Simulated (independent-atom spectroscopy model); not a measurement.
**Angle-resolved photoemission from 0.33 nm Ag on MgO**

Simulated: angle-resolved photoelectron peak ratio of a uniform film on a substrate, with effective attenuation lengths from TPP-2M inelastic mean free paths (nominal band gaps) corrected for elastic scattering by the single-scattering albedo, Dirac-Hartree-Slater cross sections, magic-angle geometry in the dipole approximation. Angles are from the surface normal. Film Ag (10 g/cm³) on MgO (3.58 g/cm³), photon energy 1486.7 eV, peaks Ag 3d5/2 (film) and Mg 1s (substrate).

Attenuation lengths: 1.28 nm for the film peak in the film, 0.383 nm for the substrate peak in the film and 0.545 nm in the substrate.

The ratio is R = R∞·[1 − exp(−d/(L_f cos θ))]/exp(−d/(L_s cos θ)), with L_f and L_s the first two lengths and R∞ = 2.253 the ratio of the bulk signals, which holds the third.

```
emission angle (°)  film/substrate ratio
                 0                  1.21
                10                  1.24
                20                  1.35
                30                  1.57
                40                  1.98
                45                  2.32
                50                  2.84
                55                  3.65
```
